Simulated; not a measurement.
Question: CuF$_{2}$ in space group P2_1/c (No. 14; Cu on 2b, F on 4e) is relaxed with the unnamed program at the PBE level (PAW). What lattice parameters of the conventional cell result?

Answer: a = 3.483 Å, b = 4.612 Å, c = 5.356 Å, β = 119.5°.

These are the values of the symmetrised cell.

Question: Give the free coordinates with the occupied sites.

Answer: In one choice of origin and axes:

```tsv
atom	site	symmetry	x	y	z
Cu	2b	-1	0.5000	0.5000	0.5000
F	4e	1	0.2667	0.2037	0.2099
```

Question: Is it a metal or does it have a gap at this level?

Answer: A gap of 0.54 eV, indirect.

The workflow started from a Materials Project entry (that database holds measured and hypothetical structures alike); the Crystallography Open Database files this formula in space group No. 14, but the cells were not matched. Whether it is the stable phase at ambient conditions was not checked. The cell was relaxed with PBE under the symmetry of its start, as lowered by the spin order; of distortions, only those at the zone centre were tested. Spin order of the final state: antiferromagnetic, chosen from 5 collinear starts compared on coarse meshes (ties went to the first, and starts can fall back to one state), not a proven ground state. No Hubbard U is applied.

Potentials: the later of the program's two PAW sets.
